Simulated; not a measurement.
Stress against strain in Ta

```yaml
crystal:
  lattice:
    - [0.00000, 2.11000, 2.11000]
    - [2.11000, 0.00000, 2.11000]
    - [2.11000, 2.11000, 0.00000]
  atoms:
    - { symbol: Ta, position: [0.00000, 0.00000, 0.00000] }
```

The cell comes from COD entry 1534932, which wasn't checked; take it as a given geometry.

Spin–orbit coupling is left out, though it moves levels of the heavy atoms by tenths of an eV or more.

The calculation used an electronic-structure code, DFT, PBEsol, all-electron LAPW, scalar-relativistic.

Numerical set-up: a Γ-centred 15×15×15 k mesh, Fermi–Dirac smearing of 0.08 eV, basis error target 0.5 meV/atom, no spin polarisation.

The strain is applied along the Cartesian axes of the cell as listed (the other components stay zero). Fractional coordinates are held (clamped ions).

σ is the change of stress from the unstrained cell, whose pressure is -5.83 GPa (positive in compression); in σ tension is positive, so slopes are stress–strain coefficients at that pressure. In a metal the k mesh adds noise.

Only quantities that a quadratic follows smoothly over the whole series are listed; rougher ones are left out.

| εxx = εyy | σzz (GPa) | σxx (GPa) |
| --- | --- | --- |
| -0.0300 | -15.69 | -9.96 |
| -0.0100 | -4.71 | -3.16 |
| 0.0000 | 0.00 | 0.00 |
| 0.0100 | 4.29 | 2.97 |
| 0.0200 | 8.25 | 5.72 |
| 0.0300 | 11.87 | 8.29 |

(1) Fit the series and read off the stiffness at zero strain.

(2) One run, at εxx = εyy = -0.0200, is withheld. Predict its row.

Results:

(1) Least-squares fits y = p0 + p1 x + p2 x² to the rows give σzz (GPa): p1 = 458, p2 = -2100; σxx (GPa): p1 = 304, p2 = -930. So 2 C12 = 458 GPa and C11 + C12 = 304 GPa.

(2) The fits give -10.02, -6.46; the run gave -9.94, -6.48.

Run times: 7 timed runs behind this needed 16 to 38 s of wall time each (median 27 s), on one thread of various Arm Neoverse and Intel Xeon processors. Launch command: `dft run input.yaml --threads 1 --pin off --max-ram 3072MiB --backend cpu --events-out ev --progress --plain --runs-dir out`. The hosts were shared with other jobs. The program was a development build.
